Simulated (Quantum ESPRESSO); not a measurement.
```yaml
crystal:
  lattice:
    - [6.42398, 0.00000, 0.00000]
    - [0.00000, 7.94686, 0.00000]
    - [-1.42980, 0.00000, 5.70307]
  atoms:
    - { symbol: Si, position: [0.11659, 0.36453, 0.61257] }
    - { symbol: Si, position: [0.88341, 0.63547, 0.38743] }
    - { symbol: Si, position: [0.88341, 0.86453, 0.88743] }
    - { symbol: Si, position: [0.11659, 0.13547, 0.11257] }
    - { symbol: S, position: [0.22138, 0.60322, 0.51438] }
    - { symbol: S, position: [0.77862, 0.39678, 0.48562] }
    - { symbol: S, position: [0.77862, 0.10322, 0.98562] }
    - { symbol: S, position: [0.22138, 0.89678, 0.01438] }
    - { symbol: S, position: [0.24227, 0.14644, 0.48416] }
    - { symbol: S, position: [0.75773, 0.85356, 0.51584] }
    - { symbol: S, position: [0.75773, 0.64644, 0.01584] }
    - { symbol: S, position: [0.24227, 0.35356, 0.98416] }
```
Geometry: a computed entry of the Materials Project; it was not checked against measured cells. It is SiS2 in P2₁/c; whether this form has been observed was not checked. Stability against distortions was not tested. Forces on the atoms reach 0.24 eV/Å at this level. The layers lie 3.2 Å apart; this gap hangs on dispersion, and neither it nor the stacking was checked against the measured crystal.

A lattice sum over point charges, one formal value an element (Si +4, S -2), with no Sternheimer factor, costs far less than a self-consistent run. Taken along the main axis of each site's self-consistent tensor, it gives:

```tsv
site	V along that axis, point charges (a.u.)
Si (atoms 1, 2, 3, 4)	0.011
S1 (atoms 5, 6, 7, 8)	-0.108
S2 (atoms 9, 10, 11, 12)	-0.109
```

Task: How do the values of PBE PAW (JTH datasets; density from pw.x of a modified build of Quantum ESPRESSO, gradients reconstructed from it by a script) compare?

Result: 
```json
[
 {"site": "Si", "Vzz, PAW (a.u.)": "0.069", "PAW over point charges": "6.5"},
 {"site": "S1", "Vzz, PAW (a.u.)": "-1.294", "PAW over point charges": "12"},
 {"site": "S2", "Vzz, PAW (a.u.)": "-1.372", "PAW over point charges": "13"}
]
```
  Cores are frozen. Against all-electron runs on small test molecules, this scheme's |Vzz| missed by −6 % on Si, −3 % on S.
